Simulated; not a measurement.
Input file for the program:

Input:
```yaml
crystal:
  lattice:
    - [3.9250295059, 0.0, 0.0]
    - [0.0, 3.9223706597, 0.0]
    - [0.0, 0.0, 11.0821489275]
  atoms:
    - { symbol: Si, position: [0.25, 0.0, 0.3197126652] }
    - { symbol: Si, position: [0.25, 0.5, 0.4397432482] }
    - { symbol: Si, position: [0.75, 0.5, 0.5602567518] }
    - { symbol: Si, position: [0.75, 0.0, 0.6802873348] }
    - { symbol: Ge, position: [0.25, 0.0, 0.8049461492] }
    - { symbol: Ge, position: [0.25, 0.5, 0.9352121512] }
    - { symbol: Ge, position: [0.75, 0.5, 0.0647878488] }
    - { symbol: Ge, position: [0.75, 0.0, 0.1950538508] }
kpoints:
  mp_grid: { grid: [7, 7, 3] }
  band_path:
    path:
      - [[0.0, 0.0, 0.0], [0.5, 0.0, 0.0], [0.5, 0.5, 0.0], [0.0, 0.5, 0.0], [0.0, 0.0, 0.0], [0.0, 0.0, 0.5], [0.5, 0.0, 0.5], [0.5, 0.5, 0.5], [0.0, 0.5, 0.5], [0.0, 0.0, 0.5]]  # Γ-X-S-Y-Γ-Z-U-R-T-Z
      - [[0.5, 0.0, 0.0], [0.5, 0.0, 0.5]]  # X-U
      - [[0.0, 0.5, 0.0], [0.0, 0.5, 0.5]]  # Y-T
      - [[0.5, 0.5, 0.0], [0.5, 0.5, 0.5]]  # S-R
      - [VBM, CBM]
    npoints: 9
basis: { xc_grid: 2 }
hamiltonian:
  xc: pbesol
  pseudopotentials: { kind: paw }
scf:
  n_extra_bands: 16
  convergence: { dr2_threshold: 0.0000000001 }
  occupations: { method: fixed }
checkpoint: { write: static.run }
output:
  forces: true
  stress: true
  eigenvalues: true
  cutoff_correction: 700 eV
  dos:
    e_range: [-15.0, 12.0]
    de: 0.05
    nscf_kmesh: { grid: [11, 11, 4] }
    projected: { site_lists: { cell: [Ge, Si] } }
```

Output (shortened):

```
Pseudopotential: Si, paw, valence charge 4
Pseudopotential: Ge, paw, valence charge 14
Functional definition: PBEsol
Crystal: 8 atoms, lattice volume = 170.614 Å³
Basis set: ecut = 420 eV, 3341 PW (Γ), exchange–correlation on 54×54×150 points (8 copies of the dense FFT grid, shifted against one another)
Bands: 52, of which v1, the nominal top of the filled ones, is band 36 counted from 1 (35 counted from 0)
Symmetry: 8 space group operations
Space group: Pmma (ITA 51), of the structure as read, at distance tolerance 5.5e-5 Å
k-points: 32 of 147
SCF iter   1: F=—  HF=-19499.864112 eV  |F-HF|=—  |Δ(HF+E_count)|=         —  Δρ=3.04e-3  dr2=9.42e-2  ethr=1.77e-3  ⟨swp⟩=4.0  Hψ=5496  notcnv=0  defer=430
preconditioner: auto → Resta (q_TF=auto, 2.363 Å⁻¹)
SCF iter   2: F=—  HF=-19499.849335 eV  |F-HF|=—  |Δ(HF+E_count)|=   1.48e-2  Δρ=1.62e-3  dr2=5.96e-3  ethr=1.31e-4  ⟨swp⟩=1.6  Hψ=1947  notcnv=0  defer=441
SCF iter   3: F=—  HF=-19499.848654 eV  |F-HF|=—  |Δ(HF+E_count)|=   6.82e-4  Δρ=8.44e-4  dr2=1.75e-3  ethr=8.28e-6  ⟨swp⟩=3.0  Hψ=2565  notcnv=0  defer=448
SCF iter   4: F=—  HF=-19499.848672 eV  |F-HF|=—  |Δ(HF+E_count)|=   1.84e-5  Δρ=2.65e-4  dr2=1.58e-4  ethr=2.42e-6  ⟨swp⟩=3.0  Hψ=2584  notcnv=0  defer=448
SCF iter   5: F=—  HF=-19499.848650 eV  |F-HF|=—  |Δ(HF+E_count)|=   2.24e-5  Δρ=9.08e-5  dr2=1.40e-5  ethr=2.20e-7  ⟨swp⟩=2.0  Hψ=2501  notcnv=0  defer=333
SCF iter   6: F=—  HF=-19499.848714 eV  |F-HF|=—  |Δ(HF+E_count)|=   6.38e-5  Δρ=1.63e-5  dr2=5.27e-7  ethr=1.95e-8  ⟨swp⟩=3.0  Hψ=2501  notcnv=0  defer=316
SCF iter   7: F=—  HF=-19499.848715 eV  |F-HF|=—  |Δ(HF+E_count)|=   1.87e-6  Δρ=3.11e-6  dr2=1.33e-8  ethr=7.32e-10  ⟨swp⟩=2.0  Hψ=2501  notcnv=0  defer=315
SCF iter   8: F=—  HF=-19499.848715 eV  |F-HF|=—  |Δ(HF+E_count)|=   1.39e-8  Δρ=1.42e-6  dr2=3.25e-9  ethr=1.84e-11  ⟨swp⟩=2.0  Hψ=2501  notcnv=0  defer=315
SCF iter  10: F=-19499.848715 eV  HF=-19499.848715 eV  |F-HF|=2.18e-11  |Δ(HF+E_count)|=  1.46e-10  Δρ=8.68e-8  dr2=1.96e-11  ethr=1.00e-12  ⟨swp⟩=15.2  Hψ=9530  notcnv=0
SCF 1 converged in 10 iterations: F = -19499.848715 eV  dr2 = 1.96e-11
NSCF: frozen V_eff on 64 k-points
NSCF: frozen V_eff on 64 k-points
NSCF: frozen V_eff on 64 k-points
NSCF: frozen V_eff on 64 k-points
NSCF: frozen V_eff on 61 k-points
NSCF: frozen V_eff on 32 k-points
NSCF: frozen V_eff on 64 k-points
NSCF: frozen V_eff on 10 k-points
NSCF: frozen V_eff on 50 k-points
NSCF: frozen V_eff on 29 k-points
NSCF: frozen V_eff on 19 k-points
NSCF: frozen V_eff on 16 k-points
NSCF: frozen V_eff on 26 k-points
NSCF: frozen V_eff on 12 k-points
NSCF: frozen V_eff on 13 k-points
NSCF: frozen V_eff on 8 k-points
NSCF: frozen V_eff on 4 k-points
NSCF: frozen V_eff on 3 k-points
NSCF: frozen V_eff on 122 k-points
NSCF: frozen V_eff on 108 k-points
SCF converged after 10 iterations
Free energy (F): -19499.848715 eV
Harris-Foulkes:  -19499.848715 eV  (|F-HF|=2.18e-11)
Internal energy: -19499.848715 eV  (E = F + TS)
E sigma→0 (E₀):  -19499.848715 eV
Estimated correction to a cutoff of 700 eV: -0.006535 eV
Fermi energy:    7.428810 eV
--- Per-component energies (eV) ---
  E_band       = -616.775742
  E_kinetic    = 607.251194
  E_local      = -14016.604055  (includes V_loc(G=0)·N_el)
  E_nonlocal   = 1785.608940
  E_hartree    = 6359.191361
  E_xc         = -518.556268
  E_vxc        = -446.262800  (∫ρ·V_xc dr)
  E_paw        = -9913.211202  (= ΣΔE_a)
  E_vpaw       = -1265.152865  (= ΣTr[D̂ρ^β])
  E_aug_tail   = 0.001283  (compensation charges beyond the density's cutoff)
  E_ewald      = -3807.327956
  E_core_change = 3.797988  (= ΣΔE_core)
  E_smearing   =  0.000000  (= −TS)
  E_closure    =  0.000000  (closes the sum)
  Σ components = -19499.848715   (vs F -19499.848715, Δ=0.00e0)
  [band-id]    e_kinetic+e_local+e_nonlocal+2·e_hartree+e_vxc+e_vpaw+e_augmentation_tail = -616.775582   (vs E_band -616.775742, Δ=1.60e-4)
--- Forces (eV/Å), atoms counted from 1 ---
  atom   1  Si     0.00000000     0.00000000     0.00068624
  atom   2  Si     0.00000000     0.00000000    -0.00118063
  atom   3  Si     0.00000000     0.00000000     0.00118063
  atom   4  Si     0.00000000     0.00000000    -0.00068624
  atom   5  Ge     0.00000000     0.00000000     0.00009193
  atom   6  Ge     0.00000000     0.00000000     0.00013840
  atom   7  Ge     0.00000000     0.00000000    -0.00013840
  atom   8  Ge     0.00000000     0.00000000    -0.00009193
  max |Σ_I F_I| component: 0.0 eV/Å
--- Stress (GPa, compression-positive) ---
        0.000682       0.000000       0.000000
        0.000000      -0.002755       0.000000
        0.000000       0.000000      -0.000839
  P = ⅓ Tr σ = -0.0010 GPa (-0.010 kbar)
--- Band table (eV; the first three rows and the last of 32) ---
  k-point 0: bands = ["-17.2110", "-17.2034", "-17.1810", "-17.1658", "-17.1518", "-17.1125", "-17.0681", "-17.0636", "-17.0350", "-17.0109", "-17.0025", "-16.9749", "-16.9633", "-16.9594", "-16.9208", "-16.9086", "-16.9021", "-16.8853", "-16.8830", …
  k-point 1: bands = ["-17.2110", "-17.2034", "-17.1810", "-17.1658", "-17.1518", "-17.1125", "-17.0681", "-17.0636", "-17.0350", "-17.0109", "-17.0025", "-16.9749", "-16.9633", "-16.9594", "-16.9208", "-16.9086", "-16.9021", "-16.8853", "-16.8830", …
  k-point 2: bands = ["-17.2124", "-17.2097", "-17.1804", "-17.1587", "-17.1454", "-17.1126", "-17.0622", "-17.0565", "-17.0364", "-17.0100", "-17.0000", "-16.9776", "-16.9642", "-16.9613", "-16.9252", "-16.9170", "-16.9144", "-16.8827", "-16.8786", …
  k-point 31: bands = ["-17.2182", "-17.2100", "-17.1703", "-17.1686", "-17.0839", "-17.0716", "-17.0622", "-17.0579", "-17.0319", "-17.0080", "-16.9849", "-16.9833", "-16.9773", "-16.9706", "-16.9687", "-16.9641", "-16.8944", "-16.8941", "-16.8593", …
```

Cost: roughly 90 core-seconds on shared cores.

The start of the workflow was typed in or built on a structure type; neither database checked (COD, Materials Project) lists it. Whether it is the stable phase at ambient conditions was not checked. Symmetry was held in the PBEsol relaxation; of distortions, only those at the zone centre were tested. Scalar-relativistic: spin–orbit coupling is off unless named, which matters more the heavier the elements.

Potentials: the later of the program's two PAW sets.

The program is a plane-wave DFT code.
